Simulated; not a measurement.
Method: DFT PBE, scalar-relativistic, plane waves, PAW. Cutoff 420 eV, Γ-centred meshes of about 0.25 Å⁻¹ or finer for metals and 0.3 Å⁻¹ for insulators (2π included), Gaussian smearing. No spin polarisation.

A search for MoW2C4 relaxed 22 candidates briefly (structure types from databases with the species swapped, cells proposed by chemical analogy and random cells on Wyckoff sites, of up to 14 atoms) and refined the best few, then tested the leader with random kicks and phonons.

Formation energies are uncorrected and refer to the elements' standard structures at the same level.

**Question.** What did the search find?

**Answer.** Space group Cmc2_1 (No. 36), orthorhombic, a = 8.611 Å, b = 6.067 Å, c = 6.060 Å. Mo is surrounded by 2 C at 1.97–2.03 Å, 4 C at 2.21–2.34 Å and 8 W at 2.99–3.13 Å; around W lie 6 C at 2.02–2.29 Å, 4 Mo at 2.99–3.13 Å and 4 W at 3.03–3.05 Å; C on a site of symmetry 1 is surrounded by 4 W at 2.09–2.20 Å and 1 Mo at 2.21 Å; around C on a site of symmetry m lie 2 Mo at 1.97–2.03 Å and 2 W at 2.29 Å; C on a second site of symmetry m is surrounded by 2 W at 2.02 Å and 2 Mo at 2.26–2.34 Å. It came from a cell built on the sites of a database cell of Li2VF4 (I4/mmm), after a further fall when its atoms were moved at random. Its energy over the elements is +0.46 eV/atom, and it has no gap on the mesh. Its phonons show no imaginary mode on the q points computed. With its atoms moved at random it came back.

```
Mo W C
1.0
     4.30540   -3.03342    0.00000
     4.30540    3.03342    0.00000
     0.00000    0.00000    6.05978
Mo W C
2 4 8
Cartesian
  4.3054 1.3062 6.0213
  4.3054 -1.3062 2.9914
  2.0169 0.0765 1.5306
  6.5939 -0.0765 4.5605
  6.5939 0.0765 1.5306
  2.0169 -0.0765 4.5605
  2.1943 1.5061 3.0382
  2.1943 -1.5061 0.0083
  6.4165 -1.5061 0.0083
  6.4165 1.5061 3.0382
  4.3054 0.0118 1.5212
  4.3054 2.9984 4.5307
  4.3054 -2.9984 1.5008
  4.3054 -0.0118 4.5510
```

It is the lowest found for this formula, but the separate elements lie lower; larger cells weren't tried. Spin–orbit coupling, which can matter for W, is left out. The reference form of C is held partly by dispersion forces, which this level lacks. The runs of the search kept here took about 340 CPU minutes on Intel(R) Xeon(R) Processor @ 2.70GHz, a shared host. Some types were kept out of the candidates beforehand, so the set may lack a known form.
